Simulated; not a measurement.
## A decomposition energy, worked out: CdTeSe4

Theory: DFT PBE, scalar-relativistic, plane waves, PAW. All cells share a 420 eV cutoff and Γ-centred k meshes spaced at most about 0.3 Å⁻¹ (about 0.25 or finer for metals, 2π included). No spin polarisation.

Energies over the elements count from the elements' standard structures at the same level, with no fitted energy shifts.

These are static total energies at zero pressure. Weakly bound directions are ill-defined at this level, which has no dispersion term (TeSe2 C2). Spin–orbit coupling, which can matter for Te, is left out. The reference forms of Se and Te are held partly by dispersion forces, which this level lacks.

A trial structure of CdTeSe4 (reached from: random cell; relaxed: space group P6/mmm (No. 191), a = 4.763 Å, c = 7.328 Å) has a formation energy of 0.380 eV/atom. At its composition the lowest mixture among the elements and 8 reference phases computed alike (others may be missing) consists of these:

| phase | source | ΔE_f (eV/atom) |
| --- | --- | --- |
| Se (solid) | element | 0.000 |
| CdSe (F-43m) | Materials Project | -0.633 |
| TeSe2 (C2) | Materials Project | -0.010 |

Question: Write the balanced decomposition and find its energy per atom, per formula unit and per mole of formula units.

Answer: Balancing Cd, Te and Se gives CdTeSe4 → Se + CdSe + TeSe2. The left side holds 6 atoms, and the products take 1/6 (Se), 2/6 (CdSe) and 3/6 (TeSe2) of them. The mixture therefore lies at 1/6 × (0.000) + 2/6 × (-0.633) + 3/6 × (-0.010) = -0.216 eV/atom. The reaction energy is -0.216 − (0.380) = -0.596 eV/atom. Times 6 atoms that is -3.576 eV per CdTeSe4, and times 96.485 it is -345 kJ per mole of CdTeSe4. Decomposition is downhill, so the trial structure is unstable against this mixture.
